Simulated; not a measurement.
**Hg$_{2}$O: computed property card**

Hg$_{2}$O:
```
Hg2O
1.0
    5.17436     0.00000     0.00000
    0.00000     5.17436     0.00000
    0.00000     0.00000     5.17436
O Hg
2 4
Cartesian
  0.00000   0.00000   0.00000
  2.58718   2.58718   2.58718
  1.29359   1.29359   1.29359
  3.88077   3.88077   1.29359
  3.88077   1.29359   3.88077
  1.29359   3.88077   3.88077
```

Space group Pn-3m (No. 224); conventional cell a = b = c = 5.1744 Å, α = β = γ = 90.00°.

Method: plane-wave PAW r²SCAN. The cell and atoms are relaxed at this level. Other levels are named where they apply.

**Cell and energy**

```json
{
  "volume_per_atom": "23.09 Å³",
  "density": "10.00 g/cm³",
  "Formation energy from the elements (no fitted shifts)": "0.13 eV/atom"
}
```

**Electronic structure**

```json
{
 "electronic_character": "metallic (no gap)",
 "Density of states at the Fermi level": "0.12 states/eV per atom (mean over ±0.08 eV)",
 "Gap with spin–orbit coupling": "none (metallic)"
}
```

**Mechanics**

```json
{
 "Bulk modulus (Birch–Murnaghan fit)": "49.2 GPa",
 "Pressure derivative B′": "5.4"
}
```

**Charges**

```json
{
  "bader_charges": "O -0.86, Hg +0.43 e"
}
```

The start of the workflow was typed in or built on a structure type; neither database checked (COD, Materials Project) lists it. Whether it is the stable phase at ambient conditions was not checked. Symmetry was held in the r²SCAN relaxation; its stability against distortions is not shown here. The references are the lowest solids computed at this level, not always the standard phases (solids in place of the gases). Scalar-relativistic: spin–orbit coupling is off unless named, which matters more the heavier the elements.

Potentials: the earlier of the program's two PAW sets. The files were generated under PBE; for other functionals the program regenerates the frozen cores, and for LDA and PBEsol the local potential too.
